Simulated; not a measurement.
An input:

Input:
```yaml
crystal:
  lattice:
    - [3.9990068712, 0.0, 0.0]
    - [-1.9995034356, 3.4632415403, 0.0]
    - [0.0, 0.0, 40.0]
  periodic: [true, true, false]
  atoms:
    - { symbol: Se, position: [0.6666666667, 0.3333333333, 0.4139395671] }
    - { symbol: Ga, position: [0.0, 0.0, 0.4395944383] }
    - { symbol: Se, position: [0.0, 0.0, 0.4974430322] }
    - { symbol: Bi, position: [0.3333333333, 0.6666666667, 0.5453006605] }
    - { symbol: Se, position: [0.6666666667, 0.3333333333, 0.5860604329] }
kpoints:
  mp_grid: { grid: [12, 12, 1] }
hamiltonian:
  xc: r2scan
  dispersion: d4
  pseudopotentials: { kind: paw }
scf:
  occupations: { method: gaussian, width: 0.01 }
relax:
  f_tol: 0.002
  max_steps: 80
  cell: { stress_2d_tol: 0.01 }
output:
  eigenvalues: true
```

Question: How many symmetry operations and irreducible k-points will the run report?

Answer: 6 operations, 19 of 144 k-points.

Question: With a cutoff of 500 eV, how many plane waves at Γ?

Answer: 14167.

It took about 8 core-minutes (a rough figure) on shared server cores.

Space group P3m1 (polar In2Se3 (zinc-blende-like, planes Se-Ga-Se-Bi-Se)-type). The layer was typed in or built on a layer type; whether it exists free-standing was not checked. The cell was relaxed with r²SCAN+D4 under the symmetry of its start; whether a distortion lowers the energy is not shown. Spin–orbit coupling is left out wherever it is not named.

Potentials: the later of the program's two PAW sets.

The program is a plane-wave DFT code.
